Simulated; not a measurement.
Input file for the program:

Input:
```yaml
crystal:
  lattice:
    - [4.0075613971, 0.0, 0.0]
    - [0.0, 4.0075613971, 0.0]
    - [0.0, 0.0, 4.0075613971]
  atoms:
    - { symbol: Eu, position: [0.5, 0.5, 0.5], spin: 6.93 }
    - { symbol: Nb, position: [0.0, 0.0, 0.0], spin: -0.11 }
    - { symbol: O, position: [0.5, 0.0, 0.0], spin: 0.0 }
    - { symbol: O, position: [0.0, 0.5, 0.0], spin: 0.0 }
    - { symbol: O, position: [0.0, 0.0, 0.5], spin: 0.0 }
kpoints:
  mp_grid: { grid: [10, 10, 10] }
basis: { xc_grid: 2 }
hamiltonian:
  xc: pbesol
  pseudopotentials: { kind: paw }
magnetization: { spin_polarized: true }
scf:
  occupations: { method: gaussian, width: 0.05 }
checkpoint: { read: metal.run }
output: { bader: true, populations: true }
```

Output (shortened):

```
Eu: projections on atomic orbitals take those of the free atom [Kr 4d10] 4f7 5s2 5p6 5d0 6s2, of charge +0.00 (hamiltonian.pseudopotentials.projection_atoms) …
Pseudopotential: Eu, paw, valence charge 17
Pseudopotential: Nb, paw, valence charge 13
Pseudopotential: O, paw, valence charge 6
Functional definition: PBEsol
Crystal: 5 atoms, lattice volume = 64.364 Å³
Basis set: ecut = 420 eV, 1237 PW (Γ), exchange–correlation on 54×54×54 points (8 copies of the dense FFT grid, shifted against one another)
Bands: 34, of which v1, the nominal top of the filled ones, is band 24 counted from 1 (23 counted from 0)
Symmetry: 48 space group operations
Space group: Pm-3m (ITA 221), of the structure as read, at distance tolerance 4.0e-5 Å
k-points: 56 of 1000
Stability of the state it starts from, as read at its close in the collinear treatment …
Starting moments: Σ|m| = 7.04 μB on 2 of 5 sites; this step starts from the density that it was given
iter 1 solved again at ethr=7.98e-8 eV; its pass at ethr=3.10e-3 eV (dr2=3.83e-5 eV) is discarded
SCF iter   1: F=—  HF=-14849.114427 eV  |F-HF|=—  |Δ(HF+E_count)|=         —  Δρ=8.45e-7 (↑8.45e-7 ↓4.13e-7)  dr2=5.26e-10  dr2_m=9.62e-11  M=6.782 μB ∫|m|=7.073 μB  β_m=0.30  ethr=7.98e-8  ⟨swp⟩=3.8  Hψ=26617  notcnv=0
preconditioner: auto → Kerker (q_TF=auto, 2.598 Å⁻¹)
spin=Collinear: Kerker preconditioning applied to the charge; magnetization (m = ρ↑ − ρ↓) channel mixes plain (no charge-response kernel on spin).
SCF iter   2: F=-14849.114428 eV  HF=-14849.114428 eV  |F-HF|=1.23e-9  |Δ(HF+E_count)|=   5.18e-8  Δρ=1.20e-6 (↑1.20e-6 ↓2.16e-7)  dr2=1.01e-9  dr2_m=2.16e-10  M=6.782 μB ∫|m|=7.073 μB  ethr=1.10e-12  ⟨swp⟩=6.8  Hψ=15765  notcnv=0
SCF 1 converged in 2 iterations: F = -14849.114428 eV  dr2 = 1.01e-9
SCF converged after 2 iterations
Magnetization: 6.7818 μB (27.3909 up, 20.6091 down)
Absolute magnetization: 7.0735 μB (∫|ρ↑−ρ↓|, with the PAW one-centre terms)
Spin contamination: 0.1480 ħ² per cell (⟨S²⟩ above its minimum at these occupations)
Per-site moments (μB) at R_I (Å): [(6.755459130062067, 1.1689317089632232), (-0.05563993224039946, 0.826559538151875), (-0.014488548270181777, 0.826559538151875), (-0.014488548270182118, 0.826559538151875), (-0.014488548270182864, 0.826559538151875)]
Free energy (F): -14849.114428 eV
Harris-Foulkes:  -14849.114428 eV  (|F-HF|=1.23e-9)
Internal energy: -14849.112254 eV  (E = F + TS)
E sigma→0 (E₀):  -14849.113341 eV
Entropy (-TS):   -0.002173 eV (-0.435 meV/atom)
Fermi energy:    15.298660 eV
--- Per-component energies (eV) ---
  E_band       = -6.781191
  E_kinetic    = 1273.710678
  E_local      = -3243.353224  (includes V_loc(G=0)·N_el)
  E_nonlocal   = 743.684899
  E_hartree    = 1179.243234
  E_xc         = -570.728661
  E_vxc        = -697.749833  (∫ρ·V_xc dr)
  E_paw        = -9763.453840  (= ΣΔE_a)
  E_vpaw       = -441.568300  (= ΣTr[D̂ρ^β])
  E_aug_tail   = 0.007245  (compensation charges beyond the density's cutoff)
  E_ewald      = -4469.103989
  E_core_change = 0.881404  (= ΣΔE_core)
  E_smearing   = -0.002173  (= −TS)
  E_closure    =  0.000000  (closes the sum)
  Σ components = -14849.114428   (vs F -14849.114428, Δ=0.00e0)
  [band-id]    e_kinetic+e_local+e_nonlocal+2·e_hartree+e_vxc+e_vpaw+e_augmentation_tail = -6.782068   (vs E_band -6.781191, Δ=-8.76e-4)
--- Band table (eV; the first three rows and the last of 112) ---
  k-point 0 ↑: bands = ["-41.1324", "-26.5889", "-17.4107", "-17.4107", "-17.4107", "-5.4552", "-5.3628", "-5.3628", "-5.3628", "-4.8855", "-4.8855", "9.3599", "9.3599", "9.3599", "10.2838", "10.2838", "10.2838", "11.1451", "11.1451", "11.1451", "13.9511", …
  k-point 1 ↑: bands = ["-41.1322", "-26.5882", "-17.4279", "-17.4100", "-17.4100", "-5.7153", "-5.3607", "-5.3607", "-5.1261", "-4.8824", "-4.7595", "9.2015", "9.3310", "9.3310", "10.1510", "10.1510", "10.1973", "10.7731", "11.0994", "11.0994", "13.9584", …
  k-point 2 ↑: bands = ["-41.1316", "-26.5861", "-17.4722", "-17.4083", "-17.4083", "-6.0058", "-5.3552", "-5.3552", "-4.8741", "-4.8150", "-4.5020", "8.7230", "9.2560", "9.2560", "9.8418", "9.8418", "9.9880", "10.0325", "11.0254", "11.0254", "13.9759", …
  k-point 55 ↓: bands = ["-41.1899", "-23.4861", "-17.6452", "-17.6452", "-17.6452", "-3.9214", "-3.9214", "-3.9214", "-3.3538", "-3.3538", "-3.3538", "6.9423", "6.9423", "7.3903", "7.7957", "7.7957", "7.7957", "11.4632", "11.4632", "11.4632", "17.9918", …
--- Löwdin populations: 5 sites ---
  site symbol       q [e]    m [muB]
     0     Eu     16.3587     6.9278
     1     Nb     11.8415    -0.1128
     2      O      6.5537    -0.0117
     3      O      6.5537    -0.0117
     4      O      6.5537    -0.0117
  spilling = 0.002893 (of n_electrons = 48.000000)
--- Bader charges: 5 sites ---
  site symbol  charge [e]  shift [e]    m [muB]
     0     Eu      1.5872     0.0000     6.8627
     1     Nb      2.3397     0.0028    -0.0905
     2      O     -1.3090     0.0009     0.0032
     3      O     -1.3090     0.0009     0.0032
     4      O     -1.3090     0.0009     0.0032
  shift: an alarm, by how much a part of what the PAW files miss would move the charge. Where it is large, compare
  with a run on PAW files of another source; a small one proves nothing
  estimated error of the sums over rays = 3.4e-4 e
```

Cost: roughly 80 core-seconds on shared cores.

The workflow started from an entry of the Crystallography Open Database (COD, 500 K), which files this formula under 3 space groups. Whether it is the stable phase at ambient conditions was not checked. The cell was relaxed with PBEsol under the symmetry of its start; its stability against distortions is not shown here. Magnetic state: ferromagnetic, chosen from 4 collinear starts compared on coarse meshes (ties went to the first, and starts can fall back to one state), not a proven ground state: the antiferromagnetic orders with q = (1 1 0)/2 and (1 1 1)/2 came out slightly lower in energy on those meshes. The 4f shell is in the valence, and the state reached may lie above the lowest one. No Hubbard U is applied. The compound may be a true metal, but semilocal functionals without U, or a wrong spin order, can also close a gap. Spin–orbit coupling is left out wherever it is not named.

Potentials: the later of the program's two PAW sets.

The program is a plane-wave DFT code.
